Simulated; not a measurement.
Input:

Input:
```yaml
crystal:
  lattice:
    - [4.9473075151, -4.0281714697, 0.0]
    - [4.9473075151, 4.0281714697, 0.0]
    - [0.0, 0.0, 10.3568836434]
  atoms:
    - { symbol: Y, position: [0.3725497992, 0.6274502008, 0.25] }
    - { symbol: Y, position: [0.6274502008, 0.3725497992, 0.75] }
    - { symbol: Y, position: [0.7971064201, 0.7971064201, 0.5] }
    - { symbol: Y, position: [0.2028935799, 0.2028935799, 0.5] }
    - { symbol: Y, position: [0.2028935799, 0.2028935799, 0.0] }
    - { symbol: Y, position: [0.7971064201, 0.7971064201, 0.0] }
    - { symbol: In, position: [0.9892484804, 0.0107515196, 0.25] }
    - { symbol: In, position: [0.0107515196, 0.9892484804, 0.75] }
    - { symbol: In, position: [0.6901565647, 0.3098434353, 0.0469825517] }
    - { symbol: In, position: [0.3098434353, 0.6901565647, 0.9530174483] }
    - { symbol: In, position: [0.3098434353, 0.6901565647, 0.5469825517] }
    - { symbol: In, position: [0.6901565647, 0.3098434353, 0.4530174483] }
    - { symbol: In, position: [0.4919626148, 0.0767412635, 0.25] }
    - { symbol: In, position: [0.5080373852, 0.9232587365, 0.75] }
    - { symbol: In, position: [0.0767412635, 0.4919626148, 0.75] }
    - { symbol: In, position: [0.9232587365, 0.5080373852, 0.25] }
kpoints:
  mp_grid: { grid: [7, 7, 4] }
hamiltonian:
  xc: r2scan
  pseudopotentials: { paw: { folder: ./paw }, kind: paw }
scf:
  occupations: { method: gaussian, width: 0.1 }
relax:
  f_tol: 0.01
  max_steps: 60
  cell: { stress_tol: 0.008 }
output: { eigenvalues: true }
```

Output (shortened):

```
Pseudopotential: Y, paw, valence charge 11
Pseudopotential: In, paw, valence charge 13
Functional definition: r2SCAN
Crystal: 16 atoms, lattice volume = 412.796 Å³
Basis set: ecut = 500 eV, 10505 PW (Γ), exchange–correlation on 192×192×320 points (64 copies of the dense FFT grid, shifted against one another)
Bands: 118, of which v1, the nominal top of the filled ones, is band 98 counted from 1 (97 counted from 0)
Symmetry: 8 space group operations
Space group: Cmcm (ITA 63), of the structure as read, at distance tolerance 7.4e-5 Å
k-points: 48 of 196
SCF 1 converged in 9 iterations: F = -79287.325326 eV  dr2 = 6.76e-8
relax step   1: F+E_penalty+E_count = -79287.32532634 eV  Δ(F+E_penalty+E_count) = +0.000e0 eV  max|allowed force component| = 2.370e-2 eV/Å  Δτ_max = 0.0000 Å  P = -0.012 GPa  Ω = 412.796 Å³  (9 SCF iters, dr2 threshold 1.00e-7 eV, accepted)
Crystal: 16 atoms, lattice volume = 412.490 Å³
Basis set: ecut = 500 eV, 10469 PW (Γ), exchange–correlation on 192×192×320 points (64 copies of the dense FFT grid, shifted against one another)
SCF 2 converged in 8 iterations: F = -79287.325974 eV  dr2 = 1.00e-8
relax step   2: F+E_penalty+E_count = -79287.32597398 eV  Δ(F+E_penalty+E_count) = -6.476e-4 eV  max|allowed force component| = 5.621e-3 eV/Å  Δτ_max = 0.0126 Å  P = +0.015 GPa  Ω = 412.490 Å³  energy of the carried Pulay correction = +3.042e-5 eV  (8 SCF …
Crystal: 16 atoms, lattice volume = 412.622 Å³
SCF 3 converged in 7 iterations: F = -79287.326043 eV  dr2 = 1.12e-9
relax step   3: F+E_penalty+E_count = -79287.32604340 eV  Δ(F+E_penalty+E_count) = -6.942e-5 eV  max|allowed force component| = 7.666e-4 eV/Å  Δτ_max = 0.0020 Å  P = -0.002 GPa  Ω = 412.622 Å³  energy of the carried Pulay correction = +1.734e-5 eV  (7 SCF …
Crystal: 16 atoms, lattice volume = 412.622 Å³
SCF 4 converged in 5 iterations: F = -79287.326024 eV  dr2 = 2.98e-12
relax step   4: F+E_penalty+E_count = -79287.32602423 eV  Δ(F+E_penalty+E_count) = +1.917e-5 eV  max|allowed force component| = 7.631e-4 eV/Å  Δτ_max = 0.0000 Å  P = -0.002 GPa  Ω = 412.622 Å³  stress off target by 6.56e-3 GPa  SCF on the basis re-selected at …
SCF converged after 5 iterations
Stability not checked: this state was not tested for a lower state beside it, because too few of the mixer's solves of this state at the end of the SCF gave a …
Free energy (F): -79287.326024 eV
Harris-Foulkes:  -79287.326024 eV  (|F-HF|=1.46e-11)
Internal energy: -79287.292106 eV  (E = F + TS)
E sigma→0 (E₀):  -79287.309065 eV
Entropy (-TS):   -0.033918 eV (-2.120 meV/atom)
Fermi energy:    11.204862 eV
--- Per-component energies (eV) ---
  E_band       = -840.559499
  E_kinetic    = 4080.853585
  E_local      = -13533.162460  (includes V_loc(G=0)·N_el)
  E_nonlocal   = 3419.851227
  E_hartree    = 5224.925800
  E_xc         = -2369.326929
  E_vxc        = -2344.803796  (∫ρ·V_xc dr)
  E_paw        = -59332.069014  (= ΣΔE_a)
  E_vpaw       = -3057.483024  (= ΣTr[D̂ρ^β])
  E_aug_tail   = -0.000788  (compensation charges beyond the density's cutoff)
  E_vtau       = 144.334227  (kinetic-family band-sum trace: ∫τ·v_τ [+ j·A + Jᵃ·Aᵃ] dr)
  E_ewald      = -16787.095307
  E_core_change = 8.731781  (= ΣΔE_core)
  E_smearing   = -0.033918  (= −TS)
  E_closure    = 0.000000  (closes the sum)
  Σ components = -79287.326024   (vs F -79287.326024, Δ=0.00e0)
--- Forces (eV/Å), atoms counted from 1 ---
  atom   1  Y      0.00000000    -0.00047415     0.00000000
  atom   2  Y      0.00000000     0.00047415     0.00000000
  atom   3  Y     -0.00016147     0.00000000     0.00000000
  atom   4  Y      0.00016147     0.00000000     0.00000000
  atom   5  Y      0.00016147     0.00000000     0.00000000
  atom   6  Y     -0.00016147     0.00000000     0.00000000
  atom   7  In     0.00000000    -0.00018014     0.00000000
  atom   8  In     0.00000000     0.00018014     0.00000000
  atom   9  In     0.00000000    -0.00031086     0.00076308
  atom  10  In     0.00000000     0.00031086    -0.00076308
  atom  11  In     0.00000000     0.00031086     0.00076308
  atom  12  In     0.00000000    -0.00031086    -0.00076308
  atom  13  In     0.00048718     0.00074619     0.00000000
  atom  14  In    -0.00048718    -0.00074619     0.00000000
  atom  15  In     0.00048718    -0.00074619     0.00000000
  atom  16  In    -0.00048718     0.00074619     0.00000000
  max |Σ_I F_I| component: 2.08e-17 eV/Å
--- Stress (GPa, compression-positive) ---
       -0.006561       0.000000       0.000000
        0.000000       0.000943       0.000000
        0.000000       0.000000      -0.000732
  P = ⅓ Tr σ = -0.0021 GPa (-0.021 kbar)
--- Band table (eV; the first three rows and the last of 48) ---
  k-point 0: bands = ["-33.3482", "-33.3479", "-33.3418", "-33.3417", "-33.0830", "-33.0830", "-12.7394", "-12.7297", "-12.7207", "-12.7174", "-12.7166", "-12.7122", "-12.6823", "-12.6807", "-12.6443", "-12.6439", "-12.6325", "-12.6259", "-12.4718", …
  k-point 1: bands = ["-33.3482", "-33.3480", "-33.3418", "-33.3417", "-33.0830", "-33.0830", "-12.7380", "-12.7312", "-12.7201", "-12.7172", "-12.7167", "-12.7130", "-12.6820", "-12.6808", "-12.6442", "-12.6439", "-12.6315", "-12.6268", "-12.4713", …
  k-point 2: bands = ["-33.3481", "-33.3481", "-33.3417", "-33.3417", "-33.0830", "-33.0830", "-12.7346", "-12.7346", "-12.7186", "-12.7186", "-12.7149", "-12.7149", "-12.6814", "-12.6814", "-12.6441", "-12.6441", "-12.6291", "-12.6291", "-12.4700", …
  k-point 47: bands = ["-33.3451", "-33.3451", "-33.3446", "-33.3446", "-33.0830", "-33.0830", "-12.7292", "-12.7292", "-12.7261", "-12.7261", "-12.7209", "-12.7209", "-12.6892", "-12.6892", "-12.6440", "-12.6440", "-12.6257", "-12.6257", "-12.4720", …
--- Relaxed structure (3 steps of the walk, 3 accepted, 1 SCFs on fresh bases) ---
  F+E_penalty+E_count = -79287.32602423 eV   max|allowed force component| = 7.631e-4 eV/Å   (the final SCF, on the basis selected at the relaxed cell)
  cell:  # Å, volume = 412.6217 Å³
    - [4.941944833023417, -4.026618853240312, 0.0]
    - [4.941944833023417, 4.026618853240312, 0.0]
    - [0.0, 0.0, 10.367728722521672]
  atoms:
    - { symbol: Y, position: [0.3738652611114164, 0.6261347388885836, 0.24999999999999997] }
    - { symbol: Y, position: [0.6261347388885836, 0.3738652611114164, 0.7499999999999999] }
    - { symbol: Y, position: [0.7968984616167467, 0.7968984616167467, 0.49999999999999994] }
    - { symbol: Y, position: [0.20310153838325337, 0.20310153838325337, 0.49999999999999994] }
    - { symbol: Y, position: [0.20310153838325337, 0.20310153838325337, 0.0] }
    - { symbol: Y, position: [0.7968984616167467, 0.7968984616167467, 0.0] }
    - { symbol: In, position: [0.9900577606532366, 0.00994223934676336, 0.24999999999999997] }
    - { symbol: In, position: [0.00994223934676336, 0.9900577606532366, 0.7499999999999999] }
    - { symbol: In, position: [0.6903269675606417, 0.3096730324393583, 0.046610871670571964] }
    - { symbol: In, position: [0.3096730324393583, 0.6903269675606417, 0.9533891283294278] }
    - { symbol: In, position: [0.3096730324393583, 0.6903269675606417, 0.5466108716705719] }
    - { symbol: In, position: [0.6903269675606417, 0.3096730324393583, 0.45338912832942796] }
    - { symbol: In, position: [0.49241030317617696, 0.07621209790687586, 0.24999999999999997] }
    - { symbol: In, position: [0.5075896968238229, 0.9237879020931241, 0.7499999999999999] }
    - { symbol: In, position: [0.07621209790687586, 0.49241030317617696, 0.7499999999999999] }
    - { symbol: In, position: [0.9237879020931241, 0.5075896968238229, 0.24999999999999997] }
```

Cost: very roughly 16 core-minutes on shared cores.

The workflow started from a Materials Project entry (that database holds measured and hypothetical structures alike); the Crystallography Open Database copy checked does not list it. Its standing as an ambient phase is unchecked. Symmetry was held in the r²SCAN relaxation; its stability against distortions is not shown here. No spin polarisation was allowed. Spin–orbit coupling is left out wherever it is not named.

Potentials: the earlier of the program's two PAW sets. The files were generated under PBE; for other functionals the program regenerates the frozen cores, and for LDA and PBEsol the local potential too.

The program is a plane-wave DFT code.
